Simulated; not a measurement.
## CdO (rock salt), energy against volume

CdO (rock salt)

```cif
data_Cd4O4
_chemical_formula_sum 'O4 Cd4'
_space_group_name_H-M_alt 'Fm-3m'
_space_group_IT_number 225
_space_group_name_Hall '-F 4 2 3'
_cell_length_a 4.70822
_cell_length_b 4.70822
_cell_length_c 4.70822
_cell_angle_alpha 90.000
_cell_angle_beta 90.000
_cell_angle_gamma 90.000
loop_
_atom_site_label
_atom_site_type_symbol
_atom_site_symmetry_multiplicity
_atom_site_Wyckoff_symbol
_atom_site_fract_x
_atom_site_fract_y
_atom_site_fract_z
_atom_site_occupancy
O1 O 4 a 0.00000 0.00000 0.00000 1
Cd1 Cd 4 b 0.50000 0.50000 0.50000 1
```
(The calculation used a cell of 2 atoms; values per cell refer to that cell.)

E(V) scan at fixed shape, V₀ the volume above. Symmetry pins the atoms to their sites.

All values below come from r2SCAN (plane waves to 500 eV, PAW, scalar-relativistic). k mesh 12×12×12 (Γ-centred), Fermi-Dirac smearing 0.05 eV. Energies are smeared free energies. Stress and pressure are positive under compression. CdO was relaxed with its symmetry unable to fall. The PAW data are the program's earlier set. ΔE is measured from the relaxed starting cell.

```tsv
V (Å³/atom)	ΔE (eV/atom)	P (GPa)
10.959	0.2152	39.0
11.376	0.1283	28.0
11.794	0.0674	19.0
12.211	0.0281	11.5
12.629	0.0066	5.2
13.046	0.0000	0.0
13.464	0.0058	-4.3
13.881	0.0220	-7.9
14.298	0.0467	-11.0
14.716	0.0786	-13.4
15.133	0.1164	-15.5
```

What the scan shows:

The pressure at the smallest volume is 39.0 GPa and the energy cost of the largest compression is 215.2 meV/atom. The energy cost of the largest expansion is 116.4 meV/atom and the bulk modulus B₀ (third-order Birch-Murnaghan fit) is 148 GPa. The pressure derivative B₀′ (fit) comes out as 4.7. The equilibrium volume of the fit comes out as 13.05 Å³/atom and the pressure for 5 % compression (fit) is 8.6 GPa.

(Under strain, the slope of the energy per volume gives the stress and its curvature an elastic modulus.)
